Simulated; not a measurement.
## RaSe (rocksalt structure)

Computed with an electronic-structure code (plane waves, PAW, 600 eV cutoff): PBEsol, scalar-relativistic, no spin polarisation, Γ-centred 6×6×6 mesh. The datasets are the program's generated set soft_2.

```yaml
crystal:
  lattice:
    - [0.00000, 3.37185, 3.37185]
    - [3.37185, 0.00000, 3.37185]
    - [3.37185, 3.37185, 0.00000]
  atoms:
    - { symbol: Ra, position: [0.50000, 0.50000, 0.50000] }
    - { symbol: Se, position: [0.00000, 0.00000, 0.00000] }
```

This is a trial structure made by placing the elements on a prototype's sites, so it needn't be the stable form.

Masses typed (u): Ra 226.0.

(1) What is the high-frequency dielectric tensor ε∞ (density-functional perturbation theory, local fields included)?

(2) What is the static dielectric tensor, the lattice's part included?

(3) Give the Born effective charges (a third of the trace, site by site).

(4) List the optical modes at the zone centre without the LO–TO term, with degeneracy and infrared intensity.

(5) Where do the optical modes lie for q → 0 along (0.00, 1.00, 0.00), with the long-range field?

Answers:

(1) 5.34 (isotropic)

(2) 13.87 (isotropic)

(3) Ra 2.61; Se -2.61 e.

(4) 
```tsv
ω (cm⁻¹)	degeneracy	IR intensity ((D/Å)²/u)
94	3	8.08
```

(5) 94 (×2), 151 cm⁻¹.

An ε∞ of 5.34 means a refractive index of √ε∞ = 2.31 below the gap, far above the lattice modes.

With one infrared-active mode the Lyddane–Sachs–Teller relation ties the modes to the static constant, ε0 = 13.87, which is built from the same mode and Born charges: ω_LO = ω_TO √(ε0/ε∞) = 93.7 × √(13.87/5.34) = 151 cm⁻¹, and the run has a mode at 151 cm⁻¹.

The mean Born charge of Ra is 2.61 against a formal +2. It exceeds the formal charge because moving the ion changes its mixing with the anions' p states, and electrons flow along the bond.

Semilocal functionals make the gap too small and so ε∞ somewhat too large. Spin–orbit coupling, which matters for such heavy elements, is left out. The program warned that the mesh may be too coarse for the response to a field.

Cost: the PBEsol phonon run behind this took 30 s of wall time on 4 threads of Arm Neoverse V1, with a peak memory of 0.93 GiB. The command was `dft run input.yaml --threads 4 --pin off --max-ram 8192MiB --backend cpu --events-out ev --progress --plain --runs-dir out`. The host was shared, and the program was a development build.
